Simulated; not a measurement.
Data:

CaF$_{2}$:
```yaml
crystal:
  lattice:
    - [0.00000, 2.66275, 2.66275]
    - [2.66275, 0.00000, 2.66275]
    - [2.66275, 2.66275, 0.00000]
  atoms:
    - { symbol: Ca, position: [0.00000, 0.00000, 0.00000] }
    - { symbol: F, position: [0.75000, 0.75000, 0.75000] }
    - { symbol: F, position: [0.25000, 0.25000, 0.25000] }
```

This is the LDA-relaxed structure.

All from LDA in a plane-wave PAW code, unless another level is named. Give the smallest direct gap on the standard path.

7.65 eV.

Give the band gap.

7.38 eV (indirect).

Predict the hole effective mass.

0.73, 6.7, 6.7 mₑ (principal values).

What about the conduction-band minimum?

at Γ.

And the weight of the valence-edge state by species (Voronoi cells)?

F 99 %.

Space group Fm-3m (fluorite). The cell was relaxed with LDA under the symmetry of its start.

Potentials: the earlier of the program's two PAW sets. The files were generated under PBE; for other functionals the program regenerates the frozen cores, and for LDA and PBEsol the local potential too.
